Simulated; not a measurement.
The relaxed structure here is a generated cell of GaAs: the first start was made by placing the elements on the sites of a structure type, and the end was not matched to a known phase here, so it may be hypothetical. Known forms of GaAs include space group No. 216.

The end point of a relaxation of GaAs. All values below come from PBEsol (plane waves to 420 eV, PAW, scalar-relativistic).

```
CELL_PARAMETERS angstrom
      0.00000     2.65165     2.65165
      2.65165     0.00000     2.65165
      2.65165     2.65165     0.00000
ATOMIC_POSITIONS crystal
  Ga 0.00000 0.00000 0.00000
  As 0.50000 0.50000 0.50000
```

**Question.** Find the space group and the Wyckoff positions (tolerance 0.01 Å).

**Answer.** Space group Fm-3m (No. 225); a = 5.3033 Å, b = 5.3033 Å, c = 5.3033 Å, α = 90.00°, β = 90.00°, γ = 90.00°

```tsv
atom	site	symmetry	x	y	z
Ga	4a	m-3m	0.0000	0.0000	0.0000
As	4b	m-3m	0.5000	0.5000	0.5000
```

This is the rock salt type.

**Question.** Give the shortest distances between elements (the closest pairs, up to four, under 3.6 Å).

**Answer.** As–Ga 2.65 Å.

```yaml
volume_per_atom: 18.64 Å³
band_gap: no gap (metallic)
Density of states at the Fermi level: about 0.61 states/eV/atom (0.05 eV Fermi–Dirac broadening, 15×15×15 k-mesh)
```

No spin polarisation in the result.

The run could not lose the symmetry of its start: the end is stationary, and may be a saddle point rather than a minimum.
